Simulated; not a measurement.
Molecular dynamics on a 1×1×1 supercell (2 atoms) of LaBi (zincblende), relaxed with r2SCAN. Forces come from PBE in a plane-wave code: constant energy and volume (NVE), velocities drawn at 1300 K, steps of 1.5 fs. Computed, non-magnetic; the trajectory is short and the cell small, so nothing here is a converged average. The structure comes from a prototype and may be hypothetical.

```yaml
crystal:
  lattice:
    - [0.0, 3.6940207657, 3.6940207657]
    - [3.6940207657, 0.0, 3.6940207657]
    - [3.6940207657, 3.6940207657, 0.0]
  atoms:
    - { symbol: La, position: [0.0, 0.0, 0.0] }
    - { symbol: Bi, position: [0.25, 0.25, 0.25] }
kpoints:
  mp_grid: { grid: [4, 4, 4] }
hamiltonian:
  xc: pbe
scf:
  occupations: { method: fermi_dirac, width: 0.112 }
md:
  ensemble: nve
  temperature: 1300
  timestep: 1.5
  n_steps: 30
  initial_velocities: maxwell_boltzmann
  seed: 2182
```

Command: `dft run input.yaml --threads 4 --pin off --max-ram 3686MiB --backend cpu --events-out ev --progress --plain --runs-dir out`. Wall time 120 s on 4 threads of Intel(R) Xeon(R) Processor @ 2.50GHz (Skylake/Cascade Lake) (shared host), load about 0.8 per core; peak host memory 0.46 GiB.

**Question.** How do temperature and energy develop?

**Answer.** The temperature goes from 1300 K to 303 K in 45 fs. The atoms start on their lattice sites with kinetic energy alone, so much of it first passes into potential energy. The conserved energy stays within 0.02 meV an atom. 
```csv
step,t (fs),T (K),free energy F from step 0 (meV/atom),kinetic energy (meV/atom),largest force (eV/Å)
0,0,1300,0.0,84.0,0.00
1,1.5,1299,0.1,83.9,0.04
2,3,1295,0.3,83.7,0.08
3,4.5,1288,0.8,83.2,0.11
4,6,1278,1.4,82.6,0.15
5,7.5,1266,2.2,81.8,0.19
6,9,1250,3.2,80.8,0.24
7,10.5,1232,4.4,79.6,0.28
8,12,1211,5.7,78.3,0.32
9,13.5,1188,7.2,76.8,0.36
10,15,1161,9.0,75.1,0.41
11,16.5,1132,10.8,73.2,0.45
12,18,1101,12.9,71.2,0.49
13,19.5,1067,15.1,69.0,0.54
14,21,1031,17.4,66.6,0.58
15,22.5,992,19.9,64.1,0.63
16,24,952,22.5,61.5,0.67
17,25.5,909,25.3,58.8,0.72
18,27,865,28.1,55.9,0.76
19,28.5,820,31.0,53.0,0.81
20,30,773,34.1,50.0,0.85
21,31.5,726,37.1,46.9,0.90
22,33,677,40.2,43.8,0.94
23,34.5,629,43.4,40.6,0.98
24,36,580,46.5,37.5,1.02
25,37.5,532,49.7,34.4,1.06
26,39,484,52.8,31.3,1.10
27,40.5,437,55.8,28.2,1.14
28,42,391,58.8,25.2,1.17
29,43.5,346,61.7,22.4,1.21
30,45,303,64.4,19.6,1.24
```

Positions (Å) and forces (eV/Å) at step 30:
```
La   0.047  -0.084  -0.101    -0.590   0.728   0.807
Bi   1.815   1.903   1.914     0.590  -0.728  -0.807
```
